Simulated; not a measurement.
One crystal and one scan (frozen-phonon scan) at two levels, PBE (plane waves to 420 eV, PAW, scalar-relativistic) and LDA (plane waves to 420 eV, PAW, scalar-relativistic), each from its own relaxed cell and on its own mesh. The cell shown is that of PBE.

MgTl (CsCl type)

```
MgTl
1.0
    7.38520     0.00000     0.00000
    3.69260     3.69260     0.00000
    0.00000     0.00000     3.69260
Mg Tl
2 2
Direct
  0.00000   0.00000   0.00000
  0.50000   0.00000   0.00000
  0.00000   0.50000   0.50000
  0.50000   0.50000   0.50000
```

A phonon eigenvector at M = (0.5, 0.5, 0.0) is frozen into this cell: atom i moves by Q times the vector below, so Q is the largest atomic displacement, in Å. The cell is held. (q is in reciprocal vectors of the primitive cell; the cell shown is doubled to hold the pattern.)

| atom | x | y | z |
|---|---|---|---|
| Mg1 | 0.000 | 0.000 | -1.000 |
| Mg2 | 0.000 | 0.000 | 1.000 |

Atoms not listed stay in place.

MgTl was relaxed with its symmetry unable to fall. Spin-orbit coupling is left out, though Tl is heavy. With partly filled bands, energies and forces of such displacements shift with the k mesh and the smearing. Both scans cover Q from -0.100 to 0.100 Å.

ΔE (meV/cell), each from the undisplaced structure of its own level:

```csv
Q (Å),PBE,LDA
-0.100,14.7,withheld
-0.083,10.2,12.5
-0.067,6.6,8.0
-0.050,3.7,4.5
-0.033,1.6,2.0
-0.017,0.4,0.5
0.000,0.0,0.0
0.017,0.4,0.5
0.033,1.6,2.0
0.050,3.7,4.5
0.067,6.6,8.0
0.083,10.2,12.5
0.100,14.7,withheld
```

Task: Estimate the LDA value at -0.100 from the PBE value there and the ratio of the two levels in the two nearest given rows on that side of the minimum.

Result: At -0.083 and -0.067 the ratio LDA/PBE averages 1.219, which gives 1.219 × 14.7 = 17.9 meV/cell. The calculation gives 18.0 meV/cell, +22.4 % against PBE.

(For displaced atoms, the force is minus the slope of the energy, and its curvature is a force constant, which sets phonon frequencies.)
